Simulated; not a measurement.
Task: Name crystals whose computed values (PBEsol (plane waves, PAW)) fall in these windows: highest Γ mode, no LO–TO term (cm⁻¹) 810 to 1100; B₀ by P(V) fit (GPa) 170 to 210.

Result: 

```tsv
crystal	highest Γ mode, no LO–TO term (cm⁻¹)	B₀ by P(V) fit (GPa)
AlSi3C3N, P3m1 (Pearson symbol hP8)	926	187
AlSiCN, P3m1 (Pearson symbol hP8)	939	182
AlSiCN, P3m1 (Pearson symbol hP16)	933	199
Ge3N4, P6_3/m (Ge on 6h, N on 2c, N on 6h)	891	186
```
Others may fit too.

Built on a structure type that need not be the filed one of that space group: AlSiCN, P3m1 (Pearson symbol hP8); AlSiCN, P3m1 (Pearson symbol hP16). Typed or built starts, not in the databases checked: AlSi3C3N, P3m1 (Pearson symbol hP8). Standing as an ambient phase not checked: AlSiCN, P3m1 (Pearson symbol hP8); AlSiCN, P3m1 (Pearson symbol hP16). All cells were relaxed under the symmetry of their starts (and spin orders); stability against distortions was not tested throughout. Scalar-relativistic: spin–orbit coupling is off unless named, which matters more the heavier the elements.

Potentials: the earlier of the program's two PAW sets. The files were generated under PBE; for other functionals the program regenerates the frozen cores, and for LDA and PBEsol the local potential too.
